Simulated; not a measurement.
Input:

Input:
```yaml
crystal:
  lattice:
    - [-2.8953521273, 4.9465539862, 2.7723139184]
    - [2.8953521273, -4.9465539862, 2.7723139184]
    - [2.8953521273, 4.9465539862, -2.7723139184]
  atoms:
    - { symbol: Si, position: [0.75, 0.75, 0.0] }
    - { symbol: Si, position: [0.25, 0.25, 0.0] }
    - { symbol: S, position: [0.8852965663, 0.799700305, 0.6849968713] }
    - { symbol: S, position: [0.1147034337, 0.200299695, 0.3150031287] }
    - { symbol: S, position: [0.6147034337, 0.299700305, 0.9144037387] }
    - { symbol: S, position: [0.3852965663, 0.700299695, 0.0855962613] }
kpoints:
  mp_grid: { grid: [7, 7, 7] }
hamiltonian:
  xc: r2scan
  pseudopotentials: { kind: paw }
scf:
  occupations: { method: gaussian, width: 0.01 }
relax:
  f_tol: 0.01
  max_steps: 60
  cell: { stress_tol: 0.008 }
output: { eigenvalues: true }
```

Output (shortened):

```
Pseudopotential: Si, paw, valence charge 4
Pseudopotential: S, paw, valence charge 6
Functional definition: r2SCAN
Crystal: 6 atoms, lattice volume = 158.820 Å³
Basis set: ecut = 500 eV, 4051 PW (Γ), exchange–correlation on 192×192×192 points (64 copies of the dense FFT grid, shifted against one another)
Bands: 22, of which v1, the nominal top of the filled ones, is band 16 counted from 1 (15 counted from 0)
Symmetry: 8 space group operations
Space group: Ibam (ITA 72), of the structure as read, at distance tolerance 5.4e-5 Å
k-points: 64 of 343
SCF iter   1: F=—  HF=-4905.900398 eV  |F-HF|=—  |Δ(HF+E_count)|=         —  Δρ=4.42e-3  dr2=4.88e-2  dr2_τ=1.02e-1  ethr=1.77e-3  ⟨swp⟩=7.9  Hψ=9134  notcnv=0
preconditioner: auto → Resta (q_TF=auto, 2.089 Å⁻¹)
SCF iter   2: F=—  HF=-4905.956892 eV  |F-HF|=—  |Δ(HF+E_count)|=   5.65e-2  Δρ=2.74e-3  dr2=1.20e-2  dr2_τ=1.68e-4  ethr=1.53e-4  ⟨swp⟩=3.0  Hψ=3198  notcnv=0  defer=104
SCF iter   3: F=—  HF=-4905.953045 eV  |F-HF|=—  |Δ(HF+E_count)|=   3.85e-3  Δρ=3.91e-4  dr2=4.37e-4  dr2_τ=5.37e-5  ethr=3.75e-5  ⟨swp⟩=3.6  Hψ=2687  notcnv=0  defer=104
SCF iter   4: F=—  HF=-4905.953009 eV  |F-HF|=—  |Δ(HF+E_count)|=   3.59e-5  Δρ=1.32e-4  dr2=2.53e-5  dr2_τ=5.61e-7  ethr=1.37e-6  ⟨swp⟩=2.1  Hψ=2298  notcnv=0  defer=104
SCF iter   5: F=—  HF=-4905.953006 eV  |F-HF|=—  |Δ(HF+E_count)|=   3.20e-6  Δρ=3.64e-5  dr2=3.78e-6  dr2_τ=2.59e-7  ethr=7.91e-8  ⟨swp⟩=2.5  Hψ=2215  notcnv=0  defer=104
SCF iter   6: F=—  HF=-4905.953007 eV  |F-HF|=—  |Δ(HF+E_count)|=   1.30e-6  Δρ=1.04e-5  dr2=2.42e-7  dr2_τ=3.78e-9  ethr=1.18e-8  ⟨swp⟩=2.2  Hψ=2153  notcnv=0  defer=104
SCF iter   7: F=-4905.953007 eV  HF=-4905.953007 eV  |F-HF|=3.25e-9  |Δ(HF+E_count)|=   1.99e-7  Δρ=1.22e-6  dr2=3.13e-9  dr2_τ=8.24e-11  ethr=3.13e-10  ⟨swp⟩=11.3  Hψ=7357  notcnv=0
SCF 1 converged in 7 iterations: F = -4905.953007 eV  dr2 = 3.13e-9
relax step   1: F+E_penalty+E_count = -4905.95300728 eV  Δ(F+E_penalty+E_count) = +0.000e0 eV  max|allowed force component| = 6.470e-3 eV/Å  Δτ_max = 0.0000 Å  P = -0.002 GPa  Ω = 158.820 Å³  (7 SCF iters, dr2 threshold 1.00e-7 eV, accepted)
Crystal: 6 atoms, lattice volume = 159.035 Å³
iter 1 solved again at ethr=4.30e-8 eV; its pass at ethr=3.10e-3 eV (dr2=1.38e-5 eV) is discarded
SCF iter   1: F=—  HF=-4905.952985 eV  |F-HF|=—  |Δ(HF+E_count)|=         —  Δρ=1.04e-4  dr2=1.31e-5  dr2_τ=4.25e-5  ethr=4.30e-8  ⟨swp⟩=3.0  Hψ=9220  notcnv=0
preconditioner: auto → Resta (q_TF=auto, 2.088 Å⁻¹)
SCF iter   2: F=—  HF=-4905.953034 eV  |F-HF|=—  |Δ(HF+E_count)|=   4.88e-5  Δρ=5.72e-5  dr2=3.67e-6  dr2_τ=4.46e-8  ethr=4.11e-8  ⟨swp⟩=2.0  Hψ=2809  notcnv=0
SCF iter   3: F=—  HF=-4905.953032 eV  |F-HF|=—  |Δ(HF+E_count)|=   1.32e-6  Δρ=7.36e-6  dr2=1.84e-7  dr2_τ=8.41e-9  ethr=1.15e-8  ⟨swp⟩=2.5  Hψ=2267  notcnv=0
SCF iter   4: F=—  HF=-4905.953016 eV  |F-HF|=—  |Δ(HF+E_count)|=   1.66e-5  Δρ=3.00e-6  dr2=1.93e-8  dr2_τ=7.62e-10  ethr=5.75e-10  ⟨swp⟩=2.0  Hψ=2146  notcnv=0
SCF iter   5: F=—  HF=-4905.953016 eV  |F-HF|=—  |Δ(HF+E_count)|=   2.18e-8  Δρ=8.10e-7  dr2=1.54e-9  dr2_τ=1.03e-10  ethr=6.02e-11  ⟨swp⟩=2.0  Hψ=2317  notcnv=0
SCF iter   6: F=-4905.953016 eV  HF=-4905.953016 eV  |F-HF|=1.05e-10  |Δ(HF+E_count)|=   1.17e-9  Δρ=1.86e-7  dr2=9.46e-11  dr2_τ=3.31e-12  ethr=1.00e-12  ⟨swp⟩=5.4  Hψ=5562  notcnv=0
SCF 2 converged in 6 iterations: F = -4905.953016 eV  dr2 = 9.46e-11
relax step   2: F+E_penalty+E_count = -4905.95301590 eV  Δ(F+E_penalty+E_count) = -8.611e-6 eV  max|allowed force component| = 2.128e-3 eV/Å  Δτ_max = 0.0017 Å  P = +0.006 GPa  Ω = 159.035 Å³  energy of the carried Pulay correction = -1.746e-5 eV  (6 SCF …
Crystal: 6 atoms, lattice volume = 159.233 Å³
iter 1 solved again at ethr=3.15e-8 eV; its pass at ethr=3.10e-3 eV (dr2=1.01e-5 eV) is discarded
SCF iter   1: F=—  HF=-4905.952987 eV  |F-HF|=—  |Δ(HF+E_count)|=         —  Δρ=9.05e-5  dr2=8.98e-6  dr2_τ=3.60e-5  ethr=3.15e-8  ⟨swp⟩=3.1  Hψ=9736  notcnv=0
preconditioner: auto → Resta (q_TF=auto, 2.088 Å⁻¹)
SCF iter   2: F=—  HF=-4905.953026 eV  |F-HF|=—  |Δ(HF+E_count)|=   3.97e-5  Δρ=5.25e-5  dr2=2.86e-6  dr2_τ=3.44e-8  ethr=2.81e-8  ⟨swp⟩=2.0  Hψ=2806  notcnv=0
SCF iter   3: F=—  HF=-4905.953012 eV  |F-HF|=—  |Δ(HF+E_count)|=   1.47e-5  Δρ=7.19e-6  dr2=1.69e-7  dr2_τ=7.77e-9  ethr=8.92e-9  ⟨swp⟩=2.2  Hψ=2177  notcnv=0
SCF iter   4: F=—  HF=-4905.953012 eV  |F-HF|=—  |Δ(HF+E_count)|=   1.74e-7  Δρ=2.86e-6  dr2=1.71e-8  dr2_τ=6.22e-10  ethr=5.28e-10  ⟨swp⟩=2.0  Hψ=2146  notcnv=0
SCF iter   5: F=—  HF=-4905.953012 eV  |F-HF|=—  |Δ(HF+E_count)|=   2.72e-8  Δρ=7.85e-7  dr2=1.37e-9  dr2_τ=6.57e-11  ethr=5.33e-11  ⟨swp⟩=2.0  Hψ=2351  notcnv=0
SCF iter   6: F=-4905.953012 eV  HF=-4905.953012 eV  |F-HF|=7.91e-11  |Δ(HF+E_count)|=   1.30e-9  Δρ=1.75e-7  dr2=8.54e-11  dr2_τ=2.99e-12  ethr=2.61e-12  ⟨swp⟩=5.0  Hψ=5430  notcnv=0
SCF 3 converged in 6 iterations: F = -4905.953012 eV  dr2 = 8.54e-11
relax step   3: F+E_penalty+E_count = -4905.95301181 eV  Δ(F+E_penalty+E_count) = +4.089e-6 eV  max|allowed force component| = 1.230e-3 eV/Å  Δτ_max = 0.0015 Å  P = +0.006 GPa  Ω = 159.233 Å³  energy of the carried Pulay correction = -3.407e-5 eV  (6 SCF …
Crystal: 6 atoms, lattice volume = 159.291 Å³
Basis set: ecut = 500 eV, 4059 PW (Γ), exchange–correlation on 192×192×192 points (64 copies of the dense FFT grid, shifted against one another)
iter 1 solved again at ethr=2.20e-9 eV; its pass at ethr=3.10e-3 eV (dr2=7.05e-7 eV) is discarded
SCF iter   1: F=—  HF=-4905.953005 eV  |F-HF|=—  |Δ(HF+E_count)|=         —  Δρ=1.97e-5  dr2=5.41e-7  dr2_τ=1.18e-6  ethr=2.20e-9  ⟨swp⟩=3.8  Hψ=9524  notcnv=0
preconditioner: auto → Resta (q_TF=auto, 2.088 Å⁻¹)
SCF iter   2: F=—  HF=-4905.953008 eV  |F-HF|=—  |Δ(HF+E_count)|=   2.38e-6  Δρ=1.11e-5  dr2=1.39e-7  dr2_τ=1.95e-9  ethr=1.69e-9  ⟨swp⟩=2.0  Hψ=2432  notcnv=0
SCF iter   3: F=—  HF=-4905.953008 eV  |F-HF|=—  |Δ(HF+E_count)|=   4.17e-8  Δρ=1.96e-6  dr2=1.01e-8  dr2_τ=3.56e-10  ethr=4.34e-10  ⟨swp⟩=2.8  Hψ=2363  notcnv=0
SCF iter   4: F=—  HF=-4905.953008 eV  |F-HF|=—  |Δ(HF+E_count)|=   6.36e-9  Δρ=5.90e-7  dr2=7.83e-10  dr2_τ=3.53e-11  ethr=3.16e-11  ⟨swp⟩=2.0  Hψ=2126  notcnv=0
SCF iter   5: F=-4905.953008 eV  HF=-4905.953008 eV  |F-HF|=5.09e-11  |Δ(HF+E_count)|=   1.13e-9  Δρ=1.67e-7  dr2=5.36e-11  dr2_τ=3.82e-12  ethr=1.00e-12  ⟨swp⟩=5.0  Hψ=5419  notcnv=0
SCF 4 converged in 5 iterations: F = -4905.953008 eV  dr2 = 5.36e-11
relax step   4: F+E_penalty+E_count = -4905.95300781 eV  Δ(F+E_penalty+E_count) = +3.997e-6 eV  max|allowed force component| = 5.284e-4 eV/Å  Δτ_max = 0.0003 Å  P = +0.003 GPa  Ω = 159.291 Å³  energy of the carried Pulay correction = -3.890e-5 eV  (5 SCF …
Crystal: 6 atoms, lattice volume = 159.291 Å³
iter 1 solved again at ethr=6.35e-7 eV; its pass at ethr=3.10e-3 eV (dr2=2.03e-4 eV) is discarded
SCF iter   1: F=—  HF=-4905.953064 eV  |F-HF|=—  |Δ(HF+E_count)|=         —  Δρ=2.57e-6  dr2=1.01e-8  dr2_τ=2.12e-9  ethr=6.35e-7  ⟨swp⟩=3.3  Hψ=13321  notcnv=0
preconditioner: auto → Resta (q_TF=auto, 2.088 Å⁻¹)
SCF iter   2: F=—  HF=-4905.953047 eV  |F-HF|=—  |Δ(HF+E_count)|=   1.71e-5  Δρ=1.64e-6  dr2=5.99e-9  dr2_τ=1.15e-9  ethr=3.15e-11  ⟨swp⟩=4.1  Hψ=3844  notcnv=0
SCF iter   3: F=—  HF=-4905.953047 eV  |F-HF|=—  |Δ(HF+E_count)|=  1.16e-10  Δρ=1.17e-6  dr2=1.74e-9  dr2_τ=4.74e-10  ethr=1.87e-11  ⟨swp⟩=1.1  Hψ=1491  notcnv=0
SCF iter   4: F=—  HF=-4905.953047 eV  |F-HF|=—  |Δ(HF+E_count)|=   3.03e-9  Δρ=4.03e-7  dr2=7.18e-10  dr2_τ=2.10e-11  ethr=5.45e-12  ⟨swp⟩=3.0  Hψ=2799  notcnv=0
SCF iter   5: F=—  HF=-4905.953047 eV  |F-HF|=—  |Δ(HF+E_count)|=  9.55e-11  Δρ=2.78e-7  dr2=3.29e-10  dr2_τ=3.68e-12  ethr=2.24e-12  ⟨swp⟩=1.0  Hψ=1408  notcnv=0
SCF iter   6: F=—  HF=-4905.953047 eV  |F-HF|=—  |Δ(HF+E_count)|=  7.09e-11  Δρ=1.30e-7  dr2=6.87e-11  dr2_τ=9.37e-13  ethr=1.03e-12  ⟨swp⟩=2.0  Hψ=2083  notcnv=0
SCF iter   7: F=—  HF=-4905.953047 eV  |F-HF|=—  |Δ(HF+E_count)|=  1.09e-11  Δρ=5.56e-8  dr2=1.22e-11  dr2_τ=2.57e-13  ethr=1.00e-12  ⟨swp⟩=1.0  Hψ=1408  notcnv=0
SCF iter   8: F=-4905.953047 eV  HF=-4905.953047 eV  |F-HF|=9.09e-13  |Δ(HF+E_count)|=  4.55e-12  Δρ=1.46e-8  dr2=8.32e-13  dr2_τ=1.48e-14  ethr=1.00e-12  ⟨swp⟩=5.0  Hψ=6413  notcnv=0
SCF 5 converged in 8 iterations: F = -4905.953047 eV  dr2 = 8.32e-13
relax step   5: F+E_penalty+E_count = -4905.95304698 eV  Δ(F+E_penalty+E_count) = -3.917e-5 eV  max|allowed force component| = 5.306e-4 eV/Å  Δτ_max = 0.0000 Å  P = +0.003 GPa  Ω = 159.291 Å³  stress off target by 3.16e-3 GPa  SCF on the basis re-selected at …
basis re-selected at this cell: Δ(F+E_penalty+E_count) = -3.917e-5 eV, ΔP = +0.000 GPa vs the last step
the relaxation is at rest under the 8 symmetry operations that the run kept from its start: a minimum is not shown …
SCF converged after 8 iterations
Free energy (F): -4905.953047 eV
Harris-Foulkes:  -4905.953047 eV  (|F-HF|=9.09e-13)
Internal energy: -4905.953047 eV  (E = F + TS)
E sigma→0 (E₀):  -4905.953047 eV
Fermi energy:    3.625436 eV
--- Per-component energies (eV) ---
  E_band       = -119.131025
  E_kinetic    = 512.431494
  E_local      = -941.819790  (includes V_loc(G=0)·N_el)
  E_nonlocal   = 160.683802
  E_hartree    = 316.118721
  E_xc         = -470.711466
  E_vxc        = -480.625514  (∫ρ·V_xc dr)
  E_paw        = -3476.876229  (= ΣΔE_a)
  E_vpaw       = -25.391662  (= ΣTr[D̂ρ^β])
  E_aug_tail   = 0.000012  (compensation charges beyond the density's cutoff)
  E_vtau       = 23.353185  (kinetic-family band-sum trace: ∫τ·v_τ [+ j·A + Jᵃ·Aᵃ] dr)
  E_ewald      = -1005.187657
  E_core_change = -0.591933  (= ΣΔE_core)
  E_smearing   =  0.000000  (= −TS)
  E_closure    =  0.000000  (closes the sum)
  Σ components = -4905.953047   (vs F -4905.953047, Δ=0.00e0)
  [band-id]    e_kinetic+e_local+e_nonlocal+2·e_hartree+e_vxc+e_vpaw+e_augmentation_tail+e_vtau = -119.131032   (vs E_band -119.131025, Δ=-6.68e-6)
--- Forces (eV/Å), atoms counted from 1 ---
  atom   1  Si     0.00000000     0.00000000     0.00000000
  atom   2  Si     0.00000000     0.00000000     0.00000000
  atom   3  S     -0.00053060    -0.00030693     0.00000000
  atom   4  S      0.00053060     0.00030693     0.00000000
  atom   5  S     -0.00053060     0.00030693     0.00000000
  atom   6  S      0.00053060    -0.00030693     0.00000000
  max |Σ_I F_I| component: 0.00e0 eV/Å
--- Stress (GPa, compression-positive) ---
        0.003161       0.000000       0.000000
        0.000000       0.001772       0.000000
        0.000000       0.000000       0.002724
  P = ⅓ Tr σ = 0.0026 GPa (0.026 kbar)
--- Band table (eV; the first three rows and the last of 64) ---
  k-point 0: bands = ["-13.2739", "-11.1323", "-10.5202", "-10.4196", "-5.8061", "-4.0268", "-2.9312", "-2.0399", "-1.9238", "-0.8456", "-0.8195", "0.0466", "0.2453", "1.0249", "1.1126", "1.5740", "6.0764", "6.4949", "6.5100", "7.8415", "8.4442", "8.8302"]
  k-point 1: bands = ["-13.2578", "-11.1330", "-10.5403", "-10.4410", "-5.8104", "-3.9632", "-2.9315", "-2.0087", "-1.9258", "-0.8562", "-0.7849", "0.1384", "0.2116", "0.8054", "1.0639", "1.6545", "6.2388", "6.5165", "6.7330", "7.6575", "8.2709", "8.6342"]
  k-point 2: bands = ["-13.2204", "-11.1335", "-10.5994", "-10.4770", "-5.8197", "-3.8171", "-2.9157", "-2.0136", "-1.8479", "-0.9136", "-0.6337", "0.1282", "0.2626", "0.3654", "0.9932", "1.8118", "6.4985", "6.6943", "7.1230", "7.3063", "7.9378", "8.5417"]
  k-point 63: bands = ["-13.1597", "-11.1457", "-10.6647", "-10.5680", "-5.9007", "-3.5544", "-2.6483", "-1.7933", "-1.6777", "-0.4753", "-0.3740", "-0.1530", "-0.1439", "-0.0121", "0.6619", "1.8211", "5.5032", "6.4500", "6.8959", "7.4604", "7.6201", "8.6036"]…
--- Relaxed structure (4 steps of the walk, 4 accepted, 1 SCFs on fresh bases) ---
  F+E_penalty+E_count = -4905.95304698 eV   max|allowed force component| = 5.306e-4 eV/Å   (the final SCF, on the basis selected at the relaxed cell)
  cell:  # Å, volume = 159.2907 Å³
    - [-2.899984187532593, 4.952820805466397, 2.7725675859467116]
    - [2.899984187532593, -4.952820805466397, 2.7725675859467116]
    - [2.899984187532593, 4.952820805466397, -2.7725675859467116]
  atoms:
    - { symbol: Si, position: [0.7500000000000001, 0.7500000000000001, 0.0] }
    - { symbol: Si, position: [0.25, 0.25, 0.0] }
    - { symbol: S, position: [0.885329394531062, 0.8002858470062401, 0.685615241537302] }
    - { symbol: S, position: [0.11467060546893805, 0.19971415299375997, 0.3143847584626981] }
    - { symbol: S, position: [0.614670605468938, 0.3002858470062401, 0.9149564524751781] }
    - { symbol: S, position: [0.3853293945310619, 0.6997141529937599, 0.08504354752482188] }
```

Cost: about 3 core-minutes (a rough figure) on shared cores.

Symmetry was held in the r²SCAN relaxation. A crystal of weakly bound chains computed without a dispersion correction: the cell and the soft elastic constants depend strongly on that.

Potentials: the later of the program's two PAW sets.

The program is a plane-wave DFT code.
